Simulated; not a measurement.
Volume from LDA minus that from PBE (% of the latter), each on its own relaxed cell (plane waves, PAW; no spin–orbit coupling, no Hubbard U), over 42 phases of the class «carbides, borides and silicides» (SiSe2, in truth a selenide, is counted with them): what sign and size do you expect?

Mean -5.7 %, median -4.6 %, mean absolute 5.7 %; eight in ten lie between -6.6 and -3.9 %, and 0 % are above zero. The mean is pulled down by SiSe2, a selenide of weakly bound chains, so the median says more about true carbides, borides and silicides.

Some cases that may be named, with their rank among the 42 from the lowest: SiSe2, Ibam (Se on 8j, Si on 4a) -29.6 % (rank 1); Ti5Si, R32 (Ti on 6c, Ti on 9d, Si on 3b) -6.8 % (rank 3); CoSi2, fluorite or antifluorite type -4.7 % (rank 20); RuC, R-3m (Ru on 6c, C on 6c) -4.6 % (rank 21); NbC, rock salt -3.8 % (rank 40); BC5, I-4m2 (B on 2c, C on 4e, C on 2b, C on 4f) -3.4 % (rank 42).

The phases are those computed here (of each formula those with measured values and the lowest at some level), not a balanced benchmark, and neither functional is the truth. Pairs that end in unlike spin orders or unlike minima (c/a over 6 % apart, 30 % for weakly bound crystals), magnets with 4f shells, solids of gases and phases set aside for tests are left out.

2 are weakly bound layers, chains or molecules. 1 relaxed far from the usual cell at some level.

Relaxed far from the usual cell of the phase: SiSe2, Ibam (Se on 8j, Si on 4a) with PBE. Standing as an ambient phase not checked: Ti5Si, R32 (Ti on 6c, Ti on 9d, Si on 3b); RuC, R-3m (Ru on 6c, C on 6c); BC5, I-4m2 (B on 2c, C on 4e, C on 2b, C on 4f). Began spin-polarised and lost the moments: CoSi2, fluorite or antifluorite type with PBE. Weakly bound layers, chains or molecules computed without a dispersion correction, so cells and soft constants are ill determined: SiSe2, Ibam (Se on 8j, Si on 4a) with LDA; SiSe2, Ibam (Se on 8j, Si on 4a) with PBE. All cells were relaxed under the symmetry of their starts (and spin orders); stability against distortions was not tested throughout. Named crystals with no word on spin ran without spin polarisation. Scalar-relativistic: spin–orbit coupling is off unless named, which matters more the heavier the elements.

Potentials: the later of the program's two PAW sets.

The program is a plane-wave DFT code.
